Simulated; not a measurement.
AlP in space group P4_2/mmc (No. 131; Al on 2c, P on 2e) at seven volumes, the unnamed program at the PBE level (PAW), shape and atoms relaxed at each. One row is withheld.

| V (Å³/atom) | P (GPa) |
|---|---|
| 19.502 | 6.87 |
| 20.145 | 4.63 |
| 20.788 | 2.11 |
| 21.431 | 0.00 |
| 22.074 | -1.85 |
| 22.717 | -3.44 |
| 23.360 | ? |

Problem. Fit the shown pressures and predict the withheld one.

Solution. P = (3/2)B₀(x^(7/2) − x^(5/2))[1 + (3/4)(B′ − 4)(x − 1)] with x = (V₀/V)^(2/3). Least squares on the six rows gives V₀ = 21.456 Å³/atom, B₀ = 65.7 GPa, B′ = 2.29. At V = 23.360, x = 0.9449 and P = -5.05 GPa. The run itself gave -4.75 GPa. The rows don't follow one smooth curve: from 19.502 to 20.145 Å³/atom the relaxed c axis shrinks from 6.305 to 6.190 Å while a grows from 3.518 to 3.608 Å, and beyond that both axes grow with volume. The fitted B₀ and B′ average over this change of shape and aren't properties of one smoothly strained cell.

A made-up cell: these elements were put on the sites of a structure type; neither database checked (COD, Materials Project) lists it. It is not the phase usual at ambient conditions (space group No. 216). The PBE relaxation kept the symmetry of its start; its stability against distortions is not shown here.

Potentials: the later of the program's two PAW sets.
